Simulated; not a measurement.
Relaxed structure of butane on the (110) surface of Li, one molecule per 70.4 Å² (the molecule's atoms stand last):

```
Li C H
1.0
     8.63874    0.00000    0.00000
    -2.87958    8.14468    0.00000
     0.00000    0.00000   25.75893
Li C H
27 4 10
Direct
  0.16667 0.16667 0.31057
  0.16667 0.50000 0.31057
  0.16667 0.83333 0.31057
  0.50000 0.16667 0.31057
  0.50000 0.50000 0.31057
  0.50000 0.83333 0.31057
  0.83333 0.16667 0.31057
  0.83333 0.50000 0.31057
  0.83333 0.83333 0.31057
  0.33244 0.33405 0.39959
  0.33196 0.66733 0.40003
  0.33208 0.00011 0.40038
  0.66550 0.33385 0.39956
  0.66536 0.66737 0.40000
  0.66599 0.00123 0.39991
  0.99874 0.33408 0.39939
  0.99913 0.66762 0.40020
  0.99901 0.00061 0.40013
  0.49635 0.50110 0.48899
  0.49770 0.83506 0.48842
  0.49921 0.16969 0.48897
  0.82915 0.50063 0.48876
  0.83000 0.83517 0.48905
  0.83288 0.16926 0.48893
  0.16322 0.50059 0.48842
  0.16286 0.83516 0.48981
  0.16550 0.16965 0.48876
  0.12412 0.79477 0.62233
  0.31031 0.87619 0.62207
  0.40327 0.75409 0.62690
  0.58932 0.83646 0.62854
  0.08117 0.72900 0.65895
  0.06042 0.88467 0.61706
  0.08347 0.70364 0.59075
  0.34808 0.96756 0.65355
  0.34869 0.94722 0.58564
  0.36958 0.66771 0.59372
  0.36125 0.67816 0.66188
  0.62707 0.91976 0.66200
  0.65338 0.74606 0.63099
  0.63437 0.91072 0.59332
```

These are results of DFT PBE+D3(BJ), scalar-relativistic, plane waves, PAW, not measurements. Settings: cutoff 420 eV, Γ-centred mesh 3×3×1 on the computed 41-atom cell, Gaussian smearing of 0.10 eV; no spin polarisation. The cell repeats along c with a dipole correction in the vacuum.

The slab and the molecular layer are also computed alone at these places.

Task: How does the adsorption energy per molecule split into interaction and deformation?

Result: E_ads = -0.297 eV: interaction of the rigid parts -0.284 eV, deformation of the slab +0.005 eV, deformation of the molecule with its lateral interactions -0.018 eV.

Task: How much charge moves across the plane at z = 13.85 Å, midway between slab and molecule?

Result: About 0.04 electrons a cell move down to the slab; half the integral of |Δρ| is 0.14 e.

Task: How does the density difference (whole less rigid parts, positive where electrons gather), summed over the plane, run along c?

Result: (z (Å), Δρ (e/Å)): (6.01, 0.001), (6.15, 0.001), (6.44, 0.001), (6.58, 0.000), (6.73, -0.001), (7.01, -0.002), (7.16, -0.003), (7.44, -0.004), (7.58, -0.004), (7.73, -0.004), (8.01, -0.004), (8.16, -0.002), (8.30, -0.001), (8.59, 0.003), (8.73, 0.005), (8.87, 0.006), (9.16, 0.007), (9.30, 0.007), (9.59, 0.005), (9.73, 0.003), (9.87, 0.000), (10.16, -0.006), (10.30, -0.009), (10.45, -0.010), (10.73, -0.011), (10.88, -0.011), (11.02, -0.010), (11.31, -0.005), (11.45, -0.002), (11.73, 0.008), (11.88, 0.013), (12.02, 0.018), (12.31, 0.026), (12.45, 0.029), (12.59, 0.032), (12.88, 0.030), (13.02, 0.026), (13.17, 0.022), (13.45, 0.017), (13.59, 0.017), (13.74, 0.018), (14.02, 0.021), (14.17, 0.022), (14.45, 0.022), (14.60, 0.018), (14.74, 0.010), (15.03, -0.021), (15.17, -0.038), (15.31, -0.048), (15.60, -0.041), (15.74, -0.029), (15.88, -0.016), (16.17, -0.007), (16.31, -0.011), (16.60, -0.018), (16.74, -0.020), (16.89, -0.021), (17.17, -0.016), (17.32, -0.012), (17.46, -0.009), (17.75, -0.004), (17.89, -0.002), (18.03, -0.001), (18.32, 0.000), (18.46, 0.000), (18.75, 0.000), (18.89, 0.000), (19.03, 0.000), (19.32, 0.000), (19.46, 0.000)

Wall times, where recorded: PBE+D3(BJ) cell relaxation, 1.9 s on one thread; PBE+D3(BJ) single point (3 runs, 14 to 41 atoms), 10 to 36 s each on 4 threads; PBE+D3(BJ) relaxation (5 runs, 14 to 41 atoms), 15 s to 13 min each on 2 to 4 threads. They ran on various Arm Neoverse and Intel Xeon processors. Launch command of the longest: `dft run input.yaml --threads 4 --pin off --max-ram 10240MiB --backend cpu --events-out ev --progress --plain --runs-dir out`. The times give a sense of scale, and aren't a controlled comparison. The hosts were shared, so the times are rough. The program was a development build.
